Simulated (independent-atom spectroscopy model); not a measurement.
# Angle-resolved photoemission from 4.2 nm CaF₂ on SiO₂

Model calculation of the angle-resolved photoelectron peak ratio of a uniform film on a substrate, with effective attenuation lengths from TPP-2M inelastic mean free paths (nominal band gaps) corrected for elastic scattering by the single-scattering albedo, Dirac-Hartree-Slater cross sections, magic-angle geometry in the dipole approximation. Angles are from the surface normal. Film CaF₂ (2.91 g/cm³) on SiO₂ (2.2 g/cm³), photon energy 1486.7 eV, peaks F 1s (film) and O 1s (substrate).

Attenuation lengths: 2.16 nm for the film peak in the film, 2.51 nm for the substrate peak in the film and 2.59 nm in the substrate.

The ratio is R = R∞·[1 − exp(−d/(L_f cos θ))]/exp(−d/(L_s cos θ)), with L_f and L_s the first two lengths and R∞ = 1.289 the ratio of the bulk signals, which holds the third.

```
emission angle (°)  film/substrate ratio
                 0                  5.88
                10                  6.07
                20                  6.68
                30                  7.95
                40                  10.5
                45                  12.8
                50                  16.5
                55                  23.0
```
